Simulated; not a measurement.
## InCS4: reading a single point

```
CELL_PARAMETERS angstrom
0.00000 5.49249 0.00000
5.49249 0.00000 0.00000
2.74625 2.74625 -4.42388
ATOMIC_POSITIONS crystal
S 0.36910 0.43590 0.73960
S 0.56410 0.10870 0.26040
S 0.89130 0.82450 0.73960
S 0.17550 0.63090 0.26040
In 0.00000 0.00000 0.00000
C 0.25000 0.75000 0.50000
```

Method: r2SCAN, spin-orbit coupling; PAW, plane waves to 500 eV, 5×5×5 Γ-centred mesh, fermi-dirac occupations (width 0.0514 eV), atoms fixed.

The state carries no moments; the state need not be the lowest.

(1) What does the stress say?

(2) Where is the largest force?

(3) Metal or insulator?

Origin: a known structure type with other elements, at an estimated volume, so it need not be a known compound. Caveats: started without moments under time reversal, so no moment could form; atoms or cell far from equilibrium.

Results:

(1) The pressure is -5.0 GPa (compression positive), so with the atoms held at these fractions the cell would first shrink; the forces are large, so a full relaxation may end otherwise.

(2) The largest is on S3 (and as large on other atoms): 2.44 eV/Å, components (-1.73, 1.06, 1.36). It makes 16° with the line to a nearest neighbour, C6 at 2.00 Å, pointing towards it.

(3) It is a metal, with about 5.3 states/eV a cell as the mean within 0.25 eV of the Fermi level, mostly S p (96 %).

The run behind this (6 atoms in its input) took 4.3 min on 2 threads (processor not recorded). The program was a development build.
